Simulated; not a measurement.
Here is the system:

BaF₂:
```xyz
12
Lattice="6.6428 0.0000 0.0000 0.0000 4.0136 0.0000 0.0000 0.0000 7.8573" Properties=species:S:1:pos:R:3 pbc="T T T"
Ba     1.6597     3.0102     0.8996
Ba     4.9831     1.0034     6.9577
Ba     1.6617     1.0034     4.8283
Ba     4.9811     3.0102     3.0291
F      0.1844     1.0034     2.6160
F      6.4584     3.0102     5.2413
F      3.1370     3.0102     6.5447
F      3.5058     1.0034     1.3127
F      4.2598     1.0034     4.4807
F      2.3830     3.0102     3.3766
F      5.7044     3.0102     0.5521
F      0.9384     1.0034     7.3052
```

This is the PBEsol-relaxed structure.

Task: All from plane-wave PAW PBEsol, unless another level is named. Estimate the gap with spin–orbit coupling.

Result: 7.02 eV.

Task: And the HSE06 gap on the PBEsol cell?

Result: 9.20 eV.

Task: And the electron effective mass?

Result: 0.64, 0.84, 0.97 mₑ (principal values).

Task: Predict the weight of the conduction-edge state by species (Voronoi cells).

Result: Ba 50 %, F 50 %.

Space group Pnma. The workflow started from a Materials Project entry (that database holds measured and hypothetical structures alike); the Crystallography Open Database copy checked does not list it. It is not the phase usual at ambient conditions (space group No. 225). The cell was relaxed with PBEsol under the symmetry of its start; its stability against distortions is not shown here. Spin–orbit coupling is left out wherever it is not named.

Potentials: the later of the program's two PAW sets.
